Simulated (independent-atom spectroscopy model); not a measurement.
**X-ray reflectivity of Sn / GaN**

Simulated: specular X-ray reflectivity by Parratt recursion with Névot-Croce roughness and Henke factors; no beam divergence or background; θ is the grazing angle of incidence, not 2θ. Photon energy 8047.8 eV; layers from the top.

```
layer  density (g/cm³)  thickness (nm)  roughness of its top (nm)
   Sn             7.12            2.78                       0.18
  GaN             6.15       substrate                       0.78
```

```
θ (°)  log₁₀ R
  0.1    -0.02
 0.15    -0.04
  0.2    -0.05
 0.25    -0.07
  0.3    -0.11
 0.35    -0.56
  0.4    -1.08
 0.45    -1.39
  0.5    -1.62
 0.55    -1.80
  0.6    -1.96
 0.65    -2.11
  0.7    -2.24
 0.75    -2.36
  0.8    -2.47
 0.85    -2.58
  0.9    -2.69
 0.95    -2.79
    1    -2.89
 1.05    -2.99
  1.1    -3.09
 1.15    -3.18
  1.2    -3.27
 1.25    -3.36
  1.3    -3.44
 1.35    -3.53
  1.4    -3.60
 1.45    -3.68
  1.5    -3.75
 1.55    -3.82
  1.6    -3.88
 1.65    -3.94
  1.7    -4.00
 1.75    -4.06
  1.8    -4.11
 1.85    -4.16
  1.9    -4.21
 1.95    -4.26
    2    -4.30
 2.05    -4.35
  2.1    -4.40
 2.15    -4.44
  2.2    -4.49
 2.25    -4.53
  2.3    -4.58
 2.35    -4.62
  2.4    -4.66
 2.45    -4.71
  2.5    -4.75
 2.55    -4.79
  2.6    -4.83
 2.65    -4.88
  2.7    -4.92
 2.75    -4.96
  2.8    -5.00
 2.85    -5.04
  2.9    -5.07
 2.95    -5.11
    3    -5.15
 3.05    -5.19
```

The reflectivity stays below one half from 0.35° on. Away from its ends the grid shows no minima deeper than 0.02 in log₁₀ R, and log₁₀ R is -5.2 at 3.05°.
